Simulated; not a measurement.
SrBiIO₂ in space group Cmcm (No. 63; Sr on 4c, Bi on 4c, I on 4c, O on 8e) under volume change, DFT-r²SCAN with PAW potentials, shape and atoms relaxed at each volume.

```
V (Å³/atom)  E − E(relaxed) (meV/atom)  P (GPa)  gap on the k-mesh (eV)
-----------  -------------------------  -------  ----------------------
21.224                            26.1     4.33                    3.25
21.924                            10.9     2.66                    3.28
22.624                             2.6     1.22                    3.31
23.323                             0.0     0.00                    3.36
24.023                             2.3    -1.03                    3.41
24.723                             8.7    -1.88                    3.45
25.423                            18.4    -2.52                    3.45
```

### Question
What does a third-order Birch–Murnaghan fit give for V₀, B₀ and B′?

### Answer
V₀ = 23.32 Å³/atom, B₀ = 36.6 GPa, B′ = 4.9.

### Question
What is the gap's average response to volume, from a straight line in ln V through all seven rows, and what pressure coefficient follows with B₀?

### Answer
dE_g/d ln V ≈ 1.2 eV, so dE_g/dP = −(dE_g/d ln V)/B₀ ≈ -34 meV/GPa (for the gap sampled on this mesh). This is an average over the whole range: the gap changes faster than this around the relaxed volume and levels off at the largest volumes.

The workflow started from a Materials Project entry (that database holds measured and hypothetical structures alike); the Crystallography Open Database files this formula in space group No. 63, but the cells were not matched. Its standing as an ambient phase is unchecked. The r²SCAN relaxation kept the symmetry of its start; its stability against distortions is not shown here. Scalar-relativistic: spin–orbit coupling is off unless named, which matters more the heavier the elements.

Potentials: the later of the program's two PAW sets.
